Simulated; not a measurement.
Relaxation of a randomly generated symmetric cell of NiCl2 (space group No. 225); 3 atoms in the cell, which starts as Fm-3m (No. 225), cF12; a = b = c = 6.544 Å, α = β = γ = 90.00°. Level of theory: PBEsol (plane waves to 420 eV, PAW, scalar-relativistic). Γ-centred k-mesh 6×6×6 on the run's cell (coarser than for final values), Fermi–Dirac smearing 0.05 eV. This is the first round of the run. Spin-polarised start, with parallel moments on Ni.

The optimiser's lines from the output (shortened; P is positive under compression):

```
relax step   1: F+E_penalty+E_count = -7926.02905978 eV  Δ(F+E_penalty+E_count) = +0.000e0 eV  max|allowed force component| = 1.571e-17 eV/Å  Δτ_max = 0.0000 Å  P = -10.082 GPa  Ω = 70.044 Å³  (14 SCF iters, dr2 threshold 1.00e-7 eV, accepted)
relax step   2: F+E_penalty+E_count = -7926.56000023 eV  Δ(F+E_penalty+E_count) = -5.309e-1 eV  max|allowed force component| = 1.426e-17 eV/Å  Δτ_max = 0.0000 Å  P = -6.631 GPa  Ω = 60.291 Å³  (11 SCF iters, dr2 threshold 3.00e-7 eV, accepted)
relax step   3: F+E_penalty+E_count = -7926.71755115 eV  Δ(F+E_penalty+E_count) = -1.576e-1 eV  max|allowed force component| = 4.703e-17 eV/Å  Δτ_max = 0.0000 Å  P = +2.330 GPa  Ω = 51.489 Å³  (11 SCF iters, dr2 threshold 3.00e-7 eV, accepted)
relax step   4: F+E_penalty+E_count = -7926.72798540 eV  Δ(F+E_penalty+E_count) = -1.043e-2 eV  max|allowed force component| = 2.005e-17 eV/Å  Δτ_max = 0.0000 Å  P = -0.542 GPa  Ω = 53.520 Å³  (9 SCF iters, dr2 threshold 3.00e-7 eV, accepted)
relax step   5: F+E_penalty+E_count = -7926.72874757 eV  Δ(F+E_penalty+E_count) = -7.622e-4 eV  max|allowed force component| = 3.132e-17 eV/Å  Δτ_max = 0.0000 Å  P = -0.012 GPa  Ω = 53.110 Å³  (8 SCF iters, dr2 threshold 3.00e-7 eV, accepted)
relax step   6: F+E_penalty+E_count = -7926.72615669 eV  Δ(F+E_penalty+E_count) = +2.591e-3 eV  max|allowed force component| = 2.352e-17 eV/Å  Δτ_max = 0.0000 Å  P = -0.012 GPa  Ω = 53.110 Å³  stress off target by 1.17e-2 GPa  SCF on the basis re-selected at this cell (its energy is not comparable with the rows above)  (11 SCF iters)
```

From the first to the last row the energy changes by -0.23 eV/atom and the volume by -24.2 %. The last row is marked as not comparable with the walk above it, whose basis was carried along; it does compare with step 1, since both stand on a basis selected at the nominal cutoff for their own cell.

Later rounds, restarted from the end of this one on a renewed k-mesh, logged 5 more steps and released under 0.01 eV/atom more. The final structure after all rounds: Fm-3m (No. 225), cF12, fluorite type; a = 5.9675 Å, b = 5.9675 Å, c = 5.9675 Å, α = 90.00°, β = 90.00°, γ = 90.00°. Between re-selections the logged energies stand on a plane-wave basis carried along with the cell. Spin state reached: ferromagnetic (net 0.67 μB/atom), from parallel starting moments; other spin orders were not run from this start. No Hubbard U is applied. A magnetic insulating state can be missed without it.

The run could not lose the symmetry of its start, so the end can be a saddle point.

All atoms sit on sites fixed by symmetry, so only the cell could relax.

The relaxed structure here is a generated cell of NiCl2: the first start was made by a random draw of sites in a space group, and the end was not matched to a known phase here, so it may be hypothetical.
